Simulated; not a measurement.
# InFe2H3 under compression: one row to predict

The cell was found from a structure generator's guess, not taken from experiment.

All numbers below come from an electronic-structure code, DFT PBE, scalar-relativistic, plane waves, PAW. Settings of the last relaxation (6-atom cell): 420 eV, 12×12×4 k points, Gaussian smearing of 0.10 eV, collinear spin.

```
In Fe H
1.0
     2.84606    0.00000    0.00000
    -1.42303    2.46476    0.00000
     0.00000    0.00000    8.01823
In Fe H
1 2 3
Direct
  0.00000 0.00000 0.00000
  0.33333 0.66667 0.37162
  0.66667 0.33333 0.62838
  0.33333 0.66667 0.71229
  0.66667 0.33333 0.28771
  0.00000 0.00000 0.50000
```

The cell was set to several volumes, with shape and atoms relaxed at each where symmetry leaves them free. Pressure is positive in compression, and energies count from the lowest row. No row has a gap on its mesh.

```csv
row,V (Å³/atom),P (GPa),ΔE (meV/atom),largest moment (μB)
1,8.250,10.37,32.2,1.73
2,8.531,7.16,17.2,1.80
3,8.812,?,?,?
4,9.093,1.96,1.7,1.92
5,9.374,0.01,0.0,1.97
6,9.656,-1.58,1.3,2.01
7,9.937,-2.90,5.3,2.05
8,10.312,-4.17,13.7,2.08
```

**Question.** Find B = −V·ΔP/ΔV from rows 4 and 6 and from rows 1 and 2, and from the two its slope B′ and its value B0 at zero pressure.

**Answer.** Rows 4 and 6 give −(9.093 + 9.656)/2 × (-1.58 − (1.96))/(9.656 − 9.093) = 58.9 GPa at a mean pressure of 0.19 GPa. Rows 1 and 2 give −(8.250 + 8.531)/2 × (7.16 − (10.37))/(8.531 − 8.250) = 95.8 GPa at a mean pressure of 8.77 GPa. So B′ = (95.8 − 58.9)/(8.77 − (0.19)) = 4.30 and B0 = 58.9 − 4.30 × (0.19) = 58.1 GPa. A third-order Birch–Murnaghan fit to all the energies gives B0 = 58.1 GPa and B′ = 5.0.

**Question.** Estimate the pressure and energy of row 3.

**Answer.** From row 5, V0 = 9.374 × (1 + (0.01)/58.1) = 9.376 Å³/atom. Murnaghan's form P = (B0/B′)·[(V0/V)^B′ − 1] gives (58.1/4.30) × [(9.376/8.812)^4.30 − 1] = 4.13 GPa; the computed pressure is 4.39 GPa, so the estimate is off by -0.26 GPa. The work of compression from row 4, with the mean of the two pressures, gives ΔE = 1.7 + (4.13 + 1.96)/2 × (9.093 − 8.812)/160.2 × 1000 = 7.0 meV/atom (1 eV/Å³ = 160.2 GPa); the computed value is 7.2 meV/atom. Its largest moment is 1.87 μB.

Another magnetic order may lie lower. All volumes keep the k mesh of the relaxed cell. The moments change along the series, which bends the curve. Symmetry constrained the relaxation, so the result can be a saddle point.

Run times: 9 of the runs behind this (inputs of 6 atoms; 1 unconverged or failed) lasted 79 s to 2.2 min of wall time each (median 1.7 min), on one thread of Arm Neoverse V1. Among them: PBE fixed-volume relaxation (7 runs), 79 s to 1.8 min each; PBE cell relaxation, 2.2 min. Launch command: `dft run input.yaml --threads 1 --pin off --max-ram 2560MiB --backend cpu --events-out ev --progress --plain --runs-dir out`. This isn't a like-for-like benchmark. The hosts were shared, and the program was a development build.
